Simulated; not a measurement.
## SiC with Nb replacing Si: gradients before and after relaxing the atoms

Start: a supercell of SiC (wurtzite type, P6_3mc) built from an entry of the Crystallography Open Database (COD), with all atoms left at the host's positions.

```cif
data_NbSi15C16
_symmetry_space_group_name_H-M 'P3m1'
_symmetry_Int_Tables_number 156
_cell_length_a 6.1520
_cell_length_b 6.1520
_cell_length_c 10.0960
_cell_angle_alpha 90.000
_cell_angle_beta 90.000
_cell_angle_gamma 120.000
loop_
_atom_site_label
_atom_site_type_symbol
_atom_site_symmetry_multiplicity
_atom_site_Wyckoff_symbol
_atom_site_fract_x
_atom_site_fract_y
_atom_site_fract_z
Nb Nb 1 a 0.0000 0.0000 0.0000
Si2 Si 1 a 0.0000 0.0000 0.5000
Si3 Si 3 d 0.0000 0.5000 0.0000
Si4 Si 3 d 0.0000 0.5000 0.5000
Si9 Si 3 d 0.1667 0.8333 0.2500
Si10 Si 3 d 0.1667 0.8333 0.7500
Si15 Si 1 c 0.6667 0.3333 0.2500
Si16 Si 1 c 0.6667 0.3333 0.7500
C17 C 1 a 0.0000 0.0000 0.1925
C18 C 1 a 0.0000 0.0000 0.6925
C19 C 3 d 0.0000 0.5000 0.1925
C20 C 3 d 0.0000 0.5000 0.6925
C25 C 3 d 0.1667 0.8333 0.4425
C26 C 3 d 0.1667 0.8333 0.9425
C31 C 1 c 0.6667 0.3333 0.4425
C32 C 1 c 0.6667 0.3333 0.9425
```

One atom of each set is listed.

The numbers come from a DFT calculation (PBE, plane waves and PAW, scalar-relativistic, 420 eV cutoff, Γ-centred 4×4×2 k-points, Fermi–Dirac smearing 0.01 eV, cell charge +1).

The largest force at the start is 5.1 eV/Å. Relaxing the ions at fixed cell moves them by 0.141 Å at most (atom 30, C) and 0.055 Å rms.

```tsv
site	moved (Å)	first shell before	first shell after	V_zz before (10²¹ V/m²)	η before
Nb	0.005	4 C at 1.87–1.94 Å	4 C at 2.01–2.02 Å	2.51	0.00
Si2	0.024	4 C at 1.87–1.94 Å	4 C at 1.88–1.92 Å	2.17	0.00
Si3	0.043	4 C at 1.87–1.94 Å	4 C at 1.86–1.89 Å	-1.35	0.00
Si4	0.022	4 C at 1.87–1.94 Å	4 C at 1.88–1.89 Å	2.03	0.03
Si9	0.065	4 C at 1.87–1.94 Å	4 C at 1.88 Å	1.27	0.96
Si10	0.035	4 C at 1.87–1.94 Å	4 C at 1.87–1.89 Å	3.48	0.03
Si15	0.036	4 C at 1.87–1.94 Å	4 C at 1.88–1.89 Å	1.37	0.00
Si16	0.015	4 C at 1.87–1.94 Å	4 C at 1.88–1.91 Å	2.03	0.00
C17	0.085	3 Si at 1.87 Å, 1 Nb at 1.94 Å	3 Si at 1.88 Å, 1 Nb at 2.02 Å	-1.64	0.00
C26	0.141	3 Si at 1.87–1.94 Å, 1 Nb at 1.87 Å	3 Si at 1.86–1.89 Å, 1 Nb at 2.01 Å	-1.45	0.06
```

Task: How do the gradients change?

Result: 

```tsv
site	V_zz after	η after	change of V_zz
Nb	0.11	0.00	-2.40
Si2	1.12	0.00	-1.05
Si3	1.59	0.20	–
Si4	0.42	0.42	-1.61
Si9	1.22	0.51	-0.05
Si10	2.13	0.33	-1.35
Si15	-0.34	0.00	-1.71
Si16	0.83	0.00	-1.20
C17	-1.41	0.00	+0.23
C26	-1.28	0.08	+0.17
```

The largest change of V_zz along a kept axis is on Nb, from 2.51 to 0.11. In per cent, |V_zz| changes by -95 on Nb, -79 to -4 on Si, -14 to -12 on C (all sites that start above 0.5, bar those whose gradient vanishes or changes sign or whose main axis turns by over 40°). Where |V_zz| stays above 0.1 and the axes keep their order, η moves most on Si4, from 0.03 to 0.42. On Si9 V_xx and V_yy change places (or their axes turn by over 50°), so the two values of η hide a larger change. V_zz changes sign on Si15 (same axis). On Si3 the largest principal value lies along another axis in the second run, so the two V_zz can't be compared directly. The table leaves out 6 of the 16 sites, with |V_zz| up to 0.50; their tensors move by 0.30 at most along any direction. The statements above cover all sites. The host's own positions weren't relaxed first, so part of the change far from the defect can be the host's relaxation.

The defect repeats with the cell of 32 atoms, so it feels its images: sites between two images don't show the values beside a lone defect, and zeros or small values of η there can come from the images' arrangement. C and Si carry a gradient in the pure host already, so the values there aren't the defect's effect alone. A uniform background compensates the cell's charge. Without spin–orbit coupling (the program notes it for Nb) the gradients can shift by some per cent, and by up to a factor of two, as the program warns.
Before: The cell keeps the host's lattice, where the PBE pressure is 13 GPa (in a charged cell this depends on the convention for the mean potential). The neighbours have not yet relaxed around the defect (largest force 5.1 eV/Å), so the values at and beside it are those of a strained start, not of the defect in a real crystal.
After: The relaxation keeps the site symmetry 3m of the start, so the impurity can move only along its axis; a start off the site could end lower. The cell keeps the host's lattice, where the PBE pressure is 11 GPa (in a charged cell this depends on the convention for the mean potential).

Of two timed runs behind this (inputs of 32 atoms), the shorter took 43 s of wall time and the longer 2 min, on one thread of Arm Neoverse V1. Launch command: `dft run input.yaml --threads 1 --pin off --max-ram 3072MiB --backend cpu --events-out ev --progress --plain --runs-dir out`. The machines were shared, so the times are rough. The program was a development build.
